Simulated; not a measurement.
BeO (wurtzite, P6_3mc) at seven volumes, DFT-LDA with PAW potentials, shape and atoms relaxed at each. One row is withheld.

```tsv
V (Å³/atom)	P (GPa)	gap on the k-mesh (eV)
6.056	26.03	8.98
6.256	16.08	8.62
6.455	7.46	8.27
6.655	-0.01	7.94
6.855	?	?
7.054	-12.13	7.33
7.254	-17.02	7.04
```

**Question.** Fit the shown pressures and predict the withheld one.

**Answer.** P = (3/2)B₀(x^(7/2) − x^(5/2))[1 + (3/4)(B′ − 4)(x − 1)] with x = (V₀/V)^(2/3). Least squares on the six rows gives V₀ = 6.655 Å³/atom, B₀ = 232 GPa, B′ = 3.72. At V = 6.855, x = 0.9805 and P = -6.50 GPa. The run itself gave -6.50 GPa.

**Question.** Do the same for the gap.

**Answer.** A parabola in y = ln(V/V₀) gives E_g = 7.94 + (-10.7)y + (3)y² eV; at y = 0.0296 that is 7.63 eV. The run gave 7.62 eV.

Symmetry was held in the LDA relaxation; phonons on a q-mesh show no instability.

Potentials: the later of the program's two PAW sets.
